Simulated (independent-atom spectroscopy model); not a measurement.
**X-ray reflectivity of CuO / SiO₂**

Simulated: specular X-ray reflectivity by Parratt recursion with Névot-Croce roughness and Henke factors; no beam divergence or background; θ is the grazing angle of incidence, not 2θ. Photon energy 10000 eV; layers from the top.

```
layer  density (g/cm³)  thickness (nm)  roughness of its top (nm)
  CuO             6.27            6.05                        0.8
 SiO₂              2.2       substrate                       0.34
```

| θ (°) | log₁₀ R |
| --- | --- |
| 0.1 | -0.03 |
| 0.15 | -0.06 |
| 0.2 | -0.27 |
| 0.25 | -0.48 |
| 0.3 | -0.71 |
| 0.35 | -0.96 |
| 0.4 | -1.25 |
| 0.45 | -1.58 |
| 0.5 | -1.97 |
| 0.55 | -2.46 |
| 0.6 | -3.17 |
| 0.65 | -4.38 |
| 0.7 | -3.70 |
| 0.75 | -3.30 |
| 0.8 | -3.17 |
| 0.85 | -3.16 |
| 0.9 | -3.23 |
| 0.95 | -3.37 |
| 1 | -3.57 |
| 1.05 | -3.85 |
| 1.1 | -4.21 |
| 1.15 | -4.66 |
| 1.2 | -5.03 |
| 1.25 | -4.93 |
| 1.3 | -4.72 |
| 1.35 | -4.61 |
| 1.4 | -4.58 |
| 1.45 | -4.62 |
| 1.5 | -4.70 |
| 1.55 | -4.83 |
| 1.6 | -4.98 |
| 1.65 | -5.15 |
| 1.7 | -5.30 |
| 1.75 | -5.42 |
| 1.8 | -5.49 |
| 1.85 | -5.53 |
| 1.9 | -5.56 |
| 1.95 | -5.60 |
| 2 | -5.65 |
| 2.05 | -5.72 |
| 2.1 | -5.80 |
| 2.15 | -5.89 |
| 2.2 | -5.98 |
| 2.25 | -6.06 |
| 2.3 | -6.15 |
| 2.35 | -6.22 |
| 2.4 | -6.29 |
| 2.45 | -6.36 |
| 2.5 | -6.43 |
| 2.55 | -6.50 |

The reflectivity stays below one half from 0.25° on. Away from its ends the grid shows 2 minima deeper than 0.02 in log₁₀ R, and log₁₀ R is -6.5 at 2.55°.
